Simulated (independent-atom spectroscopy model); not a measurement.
# X-ray fluorescence of BHPb₂O₄

Material: BHPb₂O₄, density 6.187 g/cm³ (from a DFT-relaxed cell). Calculated with the Sherman equation for a thick sample under monochromatic light: primary fluorescence only, ideal detector. Only a fixed set of main lines is modelled (Kα, Kβ; from Sc Lℓ, Lη, Lα, Lβ1-4,6,15, Lγ1-3; from Gd Mα and Mβ, which are rough), and Siegbahn partners within 80 eV are merged at their weighted mean. Lines under 1 keV or 0.3 % are left out.

Conditions: 30 keV photons, incidence 45°, take-off 45° from the surface.

```
energy (keV)  assignment  relative intensity  depth (μm)
       2.347    Pb Mα1,2                 2.4         1.3
       2.444       Pb Mβ                 1.5         1.5
       9.184       Pb Lℓ                 4.4         7.0
      10.450      Pb Lα2                11.1         9.1
      10.551      Pb Lα1               100.0         9.3
      11.349       Pb Lη                 2.0          11
      12.142      Pb Lβ6                 1.9          12
      12.307      Pb Lβ4                10.7          12
      12.614      Pb Lβ1                89.5          13
      12.620   Pb Lβ2,15                30.0          13
      12.794      Pb Lβ3                12.5          13
      14.765      Pb Lγ1                12.9         9.2
      15.097      Pb Lγ2                 2.1         9.6
      15.216      Pb Lγ3                 2.0         7.6
```

The depth is the 1/e sampling depth of each line in this geometry.

No peak is listed for B, H, O: its lines are not excited, lie outside the range or fall under the cut.
